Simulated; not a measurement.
Mn3SiN:
```yaml
crystal:
  lattice:
    - [2.70999, 1.56461, 4.68512]
    - [-2.70999, 1.56461, 4.68512]
    - [0.00000, -3.12923, 4.68512]
  atoms:
    - { symbol: Si, position: [0.00000, 0.00000, 0.00000], spin: 0.0 }
    - { symbol: N, position: [0.25000, 0.25000, 0.25000] }
    - { symbol: Mn, position: [0.50000, 0.00000, 0.00000], spin: 3.3 }
    - { symbol: Mn, position: [0.00000, 0.00000, 0.50000], spin: 3.3 }
    - { symbol: Mn, position: [0.00000, 0.50000, 0.00000], spin: 3.3 }
    - { symbol: Si, position: [0.50000, 0.50000, 0.50000], spin: 0.0 }
    - { symbol: N, position: [0.75000, 0.75000, 0.75000] }
    - { symbol: Mn, position: [0.00000, 0.50000, 0.50000], spin: -3.3 }
    - { symbol: Mn, position: [0.50000, 0.50000, 0.00000], spin: -3.3 }
    - { symbol: Mn, position: [0.50000, 0.00000, 0.50000], spin: -3.3 }
```

Relaxed with r²SCAN. Special points in fractions of this cell's reciprocal vectors: Γ (0.000, 0.000, 0.000); T (0.500, 0.500, 0.500); H2 (0.759, 0.241, 0.500); H0 (0.500, -0.241, 0.241); L (0.500, 0.000, 0.000); S0 (0.371, -0.371, 0.000); S2 (0.629, 0.000, 0.371); F (0.500, 0.000, 0.500).

List the band energies nearest the Fermi level at these points for DFT-r²SCAN with PAW potentials.

In eV from the Fermi level; about four levels below and three above (degenerate sets whole), none deeper than 8.9 eV; points with the same levels are listed once.

| k | below | above |
|---|---|---|
| Γ ↑ | -0.97 -0.97 -0.60 -0.60 | 0.04 0.15 0.15 |
| T ↑ | -0.81 -0.81 -0.76 -0.76 -0.47 | 0.12 0.95 0.95 |
| H2 ↑ | -1.06 -0.89 -0.27 -0.14 | 0.81 0.98 1.20 |
| L ↑ | -0.81 -0.48 -0.16 -0.08 | 1.28 1.62 1.66 |
| S0 ↑ | -1.25 -1.17 -0.95 -0.30 | 0.28 0.48 1.00 |
| F ↑ | -1.20 -0.57 -0.25 -0.07 | 0.29 1.27 1.51 |

Space group R-3m. The start of the workflow was typed in or built on a structure type; neither database checked (COD, Materials Project) lists it. Whether it is the stable phase at ambient conditions was not checked. The r²SCAN relaxation kept the symmetry of its start, as lowered by the spin order; its stability against distortions is not shown here. The final state is antiferromagnetic, chosen from 4 collinear starts compared on coarse meshes (ties went to the first, and starts can fall back to one state), not a proven ground state. Other orbital occupations within this spin state were not tried. No Hubbard U is applied. Point labels and valley counts follow the cell and symmetry of the run, lower than the named group.

Potentials: the earlier of the program's two PAW sets. The files were generated under PBE; for other functionals the program regenerates the frozen cores, and for LDA and PBEsol the local potential too.
